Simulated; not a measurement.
ZnF2:
```
ZnF2
1.0
    4.70266     0.00000     0.00000
    0.00000     4.70266     0.00000
    0.00000     0.00000     3.12760
Zn F
2 4
Cartesian
  0.00000   0.00000   0.00000
  2.35133   2.35133   1.56380
  1.42577   1.42577   0.00000
  0.92556   3.77710   1.56380
  3.27689   3.27689   0.00000
  3.77710   0.92556   1.56380
```

Relaxed with r²SCAN. Independent-particle spectrum: no excitons, no local fields, no scissors shift; 0.1 eV broadening; ε₁ of the summed bands alone.

**Question.** Tabulate the dielectric function from DFT-r²SCAN with PAW potentials.

**Answer.** 

| E (eV) | ε₁ xx | ε₂ xx | ε₁ zz | ε₂ zz |
|---|---|---|---|---|
| 0.0 | 2.16 | 0.00 | 2.24 | 0.00 |
| 0.5 | 2.16 | 0.00 | 2.25 | 0.00 |
| 1.0 | 2.17 | 0.00 | 2.25 | 0.00 |
| 1.5 | 2.18 | 0.00 | 2.27 | 0.00 |
| 2.0 | 2.20 | 0.00 | 2.28 | 0.00 |
| 2.5 | 2.22 | 0.00 | 2.31 | 0.00 |
| 3.0 | 2.25 | 0.00 | 2.34 | 0.00 |
| 3.5 | 2.29 | 0.00 | 2.38 | 0.00 |
| 4.0 | 2.35 | 0.00 | 2.44 | 0.00 |
| 4.5 | 2.43 | 0.01 | 2.52 | 0.00 |
| 5.0 | 2.54 | 0.03 | 2.63 | 0.03 |
| 5.5 | 2.69 | 0.05 | 2.75 | 0.07 |
| 6.0 | 3.12 | 0.30 | 2.92 | 0.13 |
| 6.5 | 2.89 | 0.77 | 3.33 | 0.46 |
| 7.0 | 2.69 | 0.91 | 3.06 | 0.88 |
| 7.5 | 2.56 | 0.96 | 2.90 | 1.01 |
| 8.0 | 2.49 | 1.05 | 2.80 | 1.10 |
| 8.5 | 2.41 | 1.15 | 2.75 | 1.19 |
| 9.0 | 2.22 | 1.33 | 2.71 | 1.32 |
| 9.5 | 2.04 | 1.22 | 2.50 | 1.56 |
| 10.0 | 1.88 | 0.89 | 2.34 | 1.35 |
| 10.5 | 2.01 | 0.92 | 2.76 | 1.72 |
| 11.0 | 2.19 | 0.86 | 2.23 | 2.17 |
| 11.5 | 2.27 | 1.41 | 1.93 | 2.13 |
| 12.0 | 1.91 | 1.42 | 1.01 | 2.43 |

With all bands, ε∞ without local fields is 2.39 (xx = yy), 2.47 (zz). DFPT, with local fields, gives 2.38 (xx = yy), 2.48 (zz).

Space group P4_2/mnm (rutile). The r²SCAN relaxation kept the symmetry of its start; phonons on a q-mesh show no instability.

Potentials: the later of the program's two PAW sets.
